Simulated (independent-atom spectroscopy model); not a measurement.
## X-ray reflectivity of BaTiO₃ / SrTiO₃ / Si

Simulated: specular X-ray reflectivity by Parratt recursion with Névot-Croce roughness and Henke factors; no beam divergence or background; θ is the grazing angle of incidence, not 2θ. Photon energy 8047.8 eV; layers from the top.

```csv
layer,density (g/cm³),thickness (nm),roughness of its top (nm)
BaTiO₃,5.36,35.7,0.62
SrTiO₃,4.64,14.6,0.31
Si,2.33,substrate,0.12
```

| θ (°) | log₁₀ R |
| --- | --- |
| 0.07 | -0.02 |
| 0.09 | -0.03 |
| 0.11 | -0.04 |
| 0.13 | -0.04 |
| 0.15 | -0.05 |
| 0.17 | -0.06 |
| 0.19 | -0.07 |
| 0.21 | -0.09 |
| 0.23 | -0.10 |
| 0.25 | -0.12 |
| 0.27 | -0.16 |
| 0.29 | -0.22 |
| 0.31 | -0.36 |
| 0.33 | -0.61 |
| 0.35 | -0.93 |
| 0.37 | -0.97 |
| 0.39 | -1.21 |
| 0.41 | -1.54 |
| 0.43 | -1.36 |
| 0.45 | -1.54 |
| 0.47 | -1.90 |
| 0.49 | -1.78 |
| 0.51 | -1.83 |
| 0.53 | -2.15 |
| 0.55 | -2.09 |
| 0.57 | -2.00 |
| 0.59 | -2.27 |
| 0.61 | -2.66 |
| 0.63 | -2.31 |
| 0.65 | -2.21 |
| 0.67 | -2.52 |
| 0.69 | -3.00 |
| 0.71 | -2.64 |
| 0.73 | -2.52 |
| 0.75 | -2.78 |
| 0.77 | -3.11 |
| 0.79 | -2.85 |
| 0.81 | -2.80 |
| 0.83 | -3.14 |
| 0.85 | -3.41 |

The reflectivity stays below one half from 0.31° on. Away from its ends the grid shows 6 minima deeper than 0.02 in log₁₀ R, and log₁₀ R is -3.4 at 0.85°.
